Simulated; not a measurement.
Input:

Input:
```yaml
crystal:
  lattice:
    - [4.9307397013, 0.0, 0.0]
    - [0.0, 4.9307397013, 0.0]
    - [0.0, 0.0, 4.9307397013]
  atoms:
    - { symbol: Ce, position: [0.0, 0.5, 0.5], spin: ... }
    - { symbol: Ce, position: [0.5, 0.0, 0.5], spin: ... }
    - { symbol: Ce, position: [0.5, 0.5, 0.0], spin: ... }
    - { symbol: Pb, position: [0.0, 0.0, 0.0], spin: ... }
kpoints:
  mp_grid: { grid: [8, 8, 8] }
hamiltonian:
  xc: r2scan
  pseudopotentials: { kind: paw }
magnetization: { spin_polarized: true }
scf:
  occupations: { method: gaussian, width: 0.1 }
relax:
  f_tol: 0.01
  max_steps: 60
  cell: { stress_tol: 0.008 }
output: { eigenvalues: true, populations: true }
```

Output (shortened):

```
Ce: projections on atomic orbitals take those of the free atom [Kr 4d10] 4f1 5s2 5p6 5d1 6s2, of charge +0.00 (hamiltonian.pseudopotentials.projection_atoms) …
Pseudopotential: Ce, paw, valence charge 12
Pseudopotential: Pb, paw, valence charge 14
Functional definition: r2SCAN
Crystal: 4 atoms, lattice volume = 119.877 Å³
Basis set: ecut = 500 eV, 2969 PW (Γ), exchange–correlation on 144×144×144 points (64 copies of the dense FFT grid, shifted against one another)
Bands: 52, of which v1, the nominal top of the filled ones, is band 25 counted from 1 (24 counted from 0)
Symmetry: 48 space group operations
Space group: Pm-3m (ITA 221), of the structure as read, at distance tolerance 4.9e-5 Å
k-points: 35 of 512
Mixer restart at iter 1: flushing history
spin=Collinear: Kerker preconditioning applied to the charge; magnetization (m = ρ↑ − ρ↓) channel mixes plain (no charge-response kernel on spin).
Mixer restart at iter 5: flushing history
Mixer restart at iter 15: flushing history
Mixer restart at iter 16: flushing history
Mixer restart at iter 17: flushing history
Mixer restart at iter 20: flushing history
Mixer restart at iter 23: flushing history
SCF 1 converged in 33 iterations: F = -31691.705977 eV  dr2 = 4.57e-8
relax step   1: F+E_penalty+E_count = -31691.70597744 eV  Δ(F+E_penalty+E_count) = +0.000e0 eV  max|allowed force component| = 0.0 eV/Å  Δτ_max = 0.0000 Å  P = -0.079 GPa  Ω = 119.877 Å³  (33 SCF iters, dr2 threshold 1.00e-7 eV, accepted)
Crystal: 4 atoms, lattice volume = 119.625 Å³
Starting moments: … this step starts from the density that it was given
spin=Collinear: Kerker preconditioning applied to the charge; magnetization (m = ρ↑ − ρ↓) channel mixes plain (no charge-response kernel on spin).
SCF 2 converged in 11 iterations: F = -31691.706088 eV  dr2 = 9.70e-9
relax step   2: F+E_penalty+E_count = -31691.70608833 eV  Δ(F+E_penalty+E_count) = -1.109e-4 eV  max|allowed force component| = 0.0 eV/Å  Δτ_max = 0.0000 Å  P = -0.001 GPa  Ω = 119.625 Å³  energy of the carried Pulay correction = +4.751e-5 eV  (11 SCF iters, …
Crystal: 4 atoms, lattice volume = 119.625 Å³
spin=Collinear: Kerker preconditioning applied to the charge; magnetization (m = ρ↑ − ρ↓) channel mixes plain (no charge-response kernel on spin).
SCF 3 converged in 12 iterations: F = -31691.706036 eV  dr2 = 2.02e-13
relax step   3: F+E_penalty+E_count = -31691.70603637 eV  Δ(F+E_penalty+E_count) = +5.196e-5 eV  max|allowed force component| = 0.0 eV/Å  Δτ_max = 0.0000 Å  P = -0.001 GPa  Ω = 119.625 Å³  stress off target by 1.02e-3 GPa  SCF on the basis re-selected at this …
the relaxation's final electronic state is not compared with the one that a single-point calculation of its input finds at the relaxed geometry …
SCF converged after 12 iterations
Stability not checked (another_mixer)
Magnetization: 5.2793 μB (27.6396 up, 22.3604 down)
Absolute magnetization: 5.5838 μB (∫|ρ↑−ρ↓|, with the PAW one-centre terms)
Spin contamination: 0.1095 ħ² per cell (⟨S²⟩ above its minimum at these occupations)
Per-site moments (μB) at R_I (Å): [(1.4569418489995716, 1.4371959995877472), (1.4569418489995711, 1.4371959995877472), (1.4569418489995727, 1.4371959995877472), (-0.11505991047492502, 1.4371959995877472)]
Free energy (F): -31691.706036 eV
Harris-Foulkes:  -31691.706036 eV  (|F-HF|=0.00e0)
Internal energy: -31691.681799 eV  (E = F + TS)
E sigma→0 (E₀):  -31691.693917 eV
Entropy (-TS):   -0.024238 eV (-6.059 meV/atom)
Fermi energy:    13.756195 eV
--- Per-component energies (eV) ---
  E_band       = -59.136038
  E_kinetic    = 1399.816647
  E_local      = -2114.984902  (includes V_loc(G=0)·N_el)
  E_nonlocal   = 235.833011
  E_hartree    = 779.616468
  E_xc         = -860.663024
  E_vxc        = -972.390546  (∫ρ·V_xc dr)
  E_paw        = -26935.454079  (= ΣΔE_a)
  E_vpaw       = -221.972625  (= ΣTr[D̂ρ^β])
  E_aug_tail   = 0.000020  (compensation charges beyond the density's cutoff)
  E_vtau       = 55.329410  (kinetic-family band-sum trace: ∫τ·v_τ [+ j·A + Jᵃ·Aᵃ] dr)
  E_ewald      = -4197.058573
  E_core_change = 1.212632  (= ΣΔE_core)
  E_smearing   = -0.024238  (= −TS)
  E_closure    = 0.000000  (closes the sum)
  Σ components = -31691.706036   (vs F -31691.706036, Δ=0.00e0)
--- Forces (eV/Å), atoms counted from 1 ---
  atom   1  Ce     0.00000000     0.00000000     0.00000000
  atom   2  Ce     0.00000000     0.00000000     0.00000000
  atom   3  Ce     0.00000000     0.00000000     0.00000000
  atom   4  Pb     0.00000000     0.00000000     0.00000000
  max |Σ_I F_I| component: 0.0 eV/Å
--- Stress (GPa, compression-positive) ---
       -0.001020       0.000000       0.000000
        0.000000      -0.001020       0.000000
        0.000000       0.000000      -0.001020
  P = ⅓ Tr σ = -0.0010 GPa (-0.010 kbar)
--- Band table (eV; the first three rows and the last of 70) ---
  k-point 0 ↑: bands = ["-22.4952", "-22.1053", "-22.1053", "-5.5781", "-5.5781", "-5.5781", "-4.5821", "-4.5821", "-4.5821", "-4.0542", "-4.0542", "-4.0542", "-3.2299", "-3.2299", "-3.2299", "-3.2162", "-3.2162", "4.4866", "10.4490", "11.9605", "11.9605", …
  k-point 1 ↑: bands = ["-22.4823", "-22.1188", "-22.1051", "-5.5500", "-5.5500", "-5.5349", "-4.6027", "-4.6027", "-4.5999", "-4.1303", "-4.0813", "-4.0813", "-3.2298", "-3.2158", "-3.2158", "-3.2137", "-3.2041", "4.5897", "10.6110", "11.8809", "11.9778", …
  k-point 2 ↑: bands = ["-22.4466", "-22.1562", "-22.1044", "-5.4740", "-5.4740", "-5.4077", "-4.6596", "-4.6596", "-4.6414", "-4.3349", "-4.1466", "-4.1466", "-3.2294", "-3.2076", "-3.1827", "-3.1827", "-3.1760", "4.8564", "10.9118", "11.2649", "11.9636", …
  k-point 34 ↓: bands = ["-21.5148", "-21.5148", "-21.5148", "-5.2599", "-4.7244", "-4.7244", "-4.7244", "-3.4454", "-3.4454", "-3.4454", "-3.3842", "-3.3842", "-3.2379", "-3.2379", "-3.2379", "-3.2055", "-3.2055", "4.5895", "12.9308", "12.9308", "12.9308", …
--- Relaxed structure (2 steps of the walk, 2 accepted, 1 SCFs on fresh bases) ---
  F+E_penalty+E_count = -31691.70603637 eV   max|allowed force component| = 0.0 eV/Å   (the final SCF, on the basis selected at the relaxed cell)
  cell:  # Å, volume = 119.6248 Å³
    - [4.92727775613418, 0.0, 0.0]
    - [0.0, 4.92727775613418, 0.0]
    - [0.0, 0.0, 4.92727775613418]
  atoms:
    - { symbol: Ce, position: [0.0, 0.5, 0.5] }
    - { symbol: Ce, position: [0.5, 0.0, 0.5] }
    - { symbol: Ce, position: [0.5, 0.5, 0.0] }
    - { symbol: Pb, position: [0.0, 0.0, 0.0] }
--- Löwdin populations: 4 sites ---
  site symbol       q [e]    m [muB]
     0     Ce     11.8769     1.8100
     1     Ce     11.8769     1.8100
     2     Ce     11.8769     1.8100
     3     Pb     14.2632    -0.1926
  spilling = 0.002121 (of n_electrons = 50.000000)
```

Cost: around 4 core-minutes (rough) on shared cores.

The first step of the workflow began from a Materials Project structure, measured or hypothetical; the Crystallography Open Database copy checked does not list it. With Ce and Pb taken as one species the cell has the higher symmetry Fm-3m, as in any ordered structure of the Cu₃Au type. Its standing as an ambient phase is unchecked. The r²SCAN relaxation kept the symmetry of its start; whether a distortion lowers the energy is not shown. The run shown started spin-polarised (starting moments omitted) and ended with the Ce moments parallel and a small opposite moment on Pb; the last run of the workflow is ferromagnetic, chosen from 2 collinear starts compared on coarse meshes (ties went to the first, and starts can fall back to one state), not a proven ground state. Caveat: open 4f shells can settle in a state that is not the lowest. No Hubbard U is applied. Scalar-relativistic: spin–orbit coupling is off unless named, which matters more the heavier the elements.

Potentials: the later of the program's two PAW sets.

The program is a plane-wave DFT code.
